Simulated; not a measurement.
FeS2 (marcasite type, space group Pnnm)

```
FeS2
1.0
    4.36732     0.00000     0.00000
    0.00000     5.33312     0.00000
    0.00000     0.00000     3.34446
Fe S
2 4
Direct
  0.00000   0.00000   0.00000
  0.50000   0.50000   0.50000
  0.20715   0.37442   0.00000
  0.70715   0.12558   0.50000
  0.29285   0.87442   0.50000
  0.79285   0.62558   0.00000
```

The slice is a (010) plane (indices of the conventional cell) through the point (0.500, 0.500, 0.500) (fractional), spanned by u = [001] and v = [100] in vectors of this cell: u (3.34 Å) and v (4.37 Å, at 90° to u). It covers one period; positions are fractions (u, v).

Calculation: PBEsol (plane waves to 420 eV, PAW, scalar-relativistic). k mesh 8×6×10. Near the nuclei the fields are pseudised (PAW); where an atom keeps semicore shells as valence, they peak there. FeS2 is run without spin polarisation. FeS2 was relaxed with its symmetry unable to fall. Relaxed FeS2 has the space group of a phase filed in the COD or a table of measured cells, and wasn't matched to it further.

Three fields on this plane, each scaled to ten steps between its own extremes (0 low, 9 high; the total valence density on a logarithmic scale, the potential cut 8 eV below its top; x marks points blanked near nuclei; v = 0 in the bottom row):

Map A
```
|xxxx97666679xxx|
|xxxx88777788xxx|
|xxx9889999889xx|
|x98889xxxx98889|
|66678xxxxxx8766|
|44568xxxxxx8654|
|234679xxxx97643|
|113568xxxx86531|
|002467999976420|
|001357999975310|
|002467999976420|
|113568xxxx86531|
|234679xxxx97643|
|44568xxxxxx8654|
|66678xxxxxx8766|
|x98889xxxx98889|
|xxx9889999889xx|
|xxxx88777788xxx|
|xxxx97666679xxx|
|xxxxx765567xxxx|
```

Map B
```
|xxxx22333322xxx|
|xxxx24666642xxx|
|xxx1488888841xx|
|x21389xxxx98312|
|12369xxxxxx9632|
|22479xxxxxx9742|
|113689xxxx98631|
|002468xxxx86420|
|000246899864200|
|000136899863100|
|000246899864200|
|002468xxxx86420|
|113689xxxx98631|
|22479xxxxxx9742|
|12369xxxxxx9632|
|x21389xxxx98312|
|xxx1488888841xx|
|xxxx24666642xxx|
|xxxx22333322xxx|
|xxxxx121121xxxx|
```

Map C
```
|xxxx02455420xxx|
|xxxx02211220xxx|
|xxx0000000000xx|
|x00100xxxx00100|
|33430xxxxxx0343|
|77650xxxxxx0567|
|988510xxxx01588|
|998630xxxx03689|
|999751000015799|
|999753000035799|
|999751000015799|
|998630xxxx03689|
|988510xxxx01588|
|77650xxxxxx0567|
|33430xxxxxx0343|
|x00100xxxx00100|
|xxx0000000000xx|
|xxxx02211220xxx|
|xxxx02455420xxx|
|xxxxx256652xxxx|
```

**Question.** Assign the maps to these fields: electron localisation function (ELF); valence electron density; electrostatic potential energy of an electron, from the cell's mean.

**Answer.** A is the valence electron density; B is the electron localisation function (ELF); C is the electrostatic potential energy of an electron, from the cell's mean.
